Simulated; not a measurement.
A short materials screen. In a layered crystal C₃₃ measures how stiffly the sheets hold together, C₄₄ how easily they slide, and C₁₁/C₃₃ how unlike sound travels along and across them.

The yardstick is graphite. Hexagonal and trigonal crystals, c along the stacking.

Computed with a plane-wave PAW program. C₁₁, C₃₃, C₄₄: r²SCAN with a dispersion term, elastic tensor; density: r²SCAN, relaxed cell. The D4 dispersion term is added in values of the rows SnSe2, hexagonal BN, graphite, MoS2, WS2, PtS2.

Runs started from generated or typed cells of the structure named: SnSe2; hexagonal BN; graphite; MoS2; PtS2. Spin–orbit coupling is left out unless named.

Definitions used: anisotropy = C₁₁/C₃₃; longitudinal speed in the plane = √(C₁₁/ρ); longitudinal speed along c = √(C₃₃/ρ); transverse speed along c = √(C₄₄/ρ).

```tsv
crystal	C₁₁ (GPa)	C₃₃ (GPa)	C₄₄ (GPa)	density (g/cm³)	C₁₁/C₃₃	in-plane speed (km/s)	cross-plane speed (km/s)	shear speed along c (km/s)
SnSe2 (CdI2 type)	110	24.7	8.02	5.76	(withheld)	(withheld)	(withheld)	(withheld)
hexagonal BN	921	33.2	5.48	2.31	28	20.0	3.8	1.54
graphite, reference	1090	36.0	3.97	2.26	30	22.0	4.0	1.33
MoS2 (R3m)	231	40.1	14.1	4.89	(withheld)	(withheld)	(withheld)	(withheld)
WS2 (P6₃/mmc)	253	44.5	14.2	7.53	(withheld)	(withheld)	(withheld)	(withheld)
PtS2 (CdI2 type)	206	21.9	20.8	7.58	9.4	5.2	1.7	1.66
```

Q: Fill in the missing entries.

A: 
- WS2: anisotropy: 253/44.5 = 5.7; in-plane speed: √(253/7.53) = 5.8 km/s; cross-plane speed: √(44.5/7.53) = 2.4 km/s; shear speed along c: √(14.2/7.53) = 1.37 km/s.
- MoS2: anisotropy: 231/40.1 = 5.8; in-plane speed: √(231/4.89) = 6.9 km/s; cross-plane speed: √(40.1/4.89) = 2.9 km/s; shear speed along c: √(14.1/4.89) = 1.70 km/s.
- SnSe2: anisotropy: 110/24.7 = 4.5; in-plane speed: √(110/5.76) = 4.4 km/s; cross-plane speed: √(24.7/5.76) = 2.1 km/s; shear speed along c: √(8.02/5.76) = 1.18 km/s.

In order of anisotropy, highest first: graphite (30 ± 3.7) ≈ hexagonal BN (28 ± 3.4), PtS2 (9.4 ± 1.2), MoS2 (5.8 ± 0.71) ≈ WS2 (5.7 ± 0.70), SnSe2 (4.5 ± 0.55). The ± follows from allowances picked for this note (C₁₁ 5 %, C₃₃ 5 %, 10 % for the model), carried to first order and added in quadrature; ≈ joins neighbours closer than their two ± added in quadrature.

C₃₃ and C₄₄ depend strongly on the dispersion correction. Where several phases of a formula are at hand, those over 0.1 eV/atom above the lowest were not drawn (by r²SCAN where it compared them, else by the largest value; a layered or molecular lowest phase counts only with a dispersion term); other phases could lie lower still. Rows were sampled with a lean to familiar crystals, related or not, whatever their agreement with measurement; tables with many equal figures were not kept. Limits of the draw: C₄₄ over 0.3 GPa; no unfamiliar magnets, and cubic perovskites only if shown or known to be stable. As a rule kept out of such tables: 4f compounds, open-shell compounds run without a Hubbard term, cells found unstable in the tests at hand, cells close to a higher symmetry, and runs set to a pressure or over 12 % in volume from the crystal's fullest run.
